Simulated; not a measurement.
TiFe (CsCl type), relaxed with PBEsol (plane waves, PAW): a = b = c = 2.9164 Å, α = β = γ = 90.00°.

| Quantity | Value |
|---|---|
| ΔH_f (eV/atom) | -0.47 |
| B₀ by P(V) fit (GPa) | 210 |

### Question
The same phase is relaxed and computed with r²SCAN in the same code. What are the cell and these values now?

### Answer
a = b = c = 2.9382 Å, α = β = γ = 90.00°.

ΔH_f (eV/atom): -0.23
B₀ by P(V) fit (GPa): 206

Standing as an ambient phase not checked: TiFe, CsCl type. Began spin-polarised and lost the moments: TiFe, CsCl type with PBEsol; TiFe, CsCl type with r²SCAN. All cells were relaxed under the symmetry of their starts (and spin orders); stability against distortions was not tested throughout.

Potentials: the later of the program's two PAW sets.

The program is a plane-wave DFT code.

Formation energies count from the lowest solids of the elements computed at the same level, not from gases.
